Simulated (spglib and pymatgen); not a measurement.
Total pair distribution g(r) of the ideal crystal, all pairs weighted alike, broadened by a Gaussian of σ = 0.08 Å:

(r (Å), g(r)): (2.7, 0.00); (2.8, 0.06); (2.9, 1.41); (3.0, 7.51); (3.1, 9.12); (3.2, 2.50); (3.3, 0.15); (3.4, 0.00); (3.5, 0.00); (3.6, 0.00); (3.7, 0.00); (3.8, 0.00); (3.9, 0.00); (4.0, 0.00); (4.1, 0.04); (4.2, 0.64); (4.3, 2.33); (4.4, 1.84); (4.5, 0.32); (4.6, 0.01); (4.7, 0.00); (4.8, 0.03); (4.9, 0.25); (5.0, 0.43); (5.1, 0.39); (5.2, 2.17); (5.3, 5.39); (5.4, 3.26); (5.5, 0.44); (5.6, 0.02); (5.7, 0.26); (5.8, 1.44); (5.9, 1.70); (6.0, 0.86)

**Question.** Which structure gives this pair distribution?
A) Li, P6₃/mmc (No. 194), a = b = 3.0148 Å, c = 5.1083 Å, α = β = 90.00°, γ = 120.00°
B) Li, R-3m, hexagonal axes (No. 166), a = b = 3.0787 Å, c = 22.3694 Å, α = β = 90.00°, γ = 120.00°
C) Li, Im-3m (No. 229), a = b = c = 3.4393 Å, α = β = γ = 90.00°

**Answer.** B, Li, R-3m, hexagonal axes (No. 166), a = b = 3.0787 Å, c = 22.3694 Å, α = β = 90.00°, γ = 120.00°

Other candidates: Li, DFT-relaxed, Materials Project mp-135; Li, DFT-relaxed, Materials Project mp-10173.

Coordinates from mp-1018134 of the Materials Project (computed, not measured). Worked out with spglib and pymatgen to 0.01 Å.
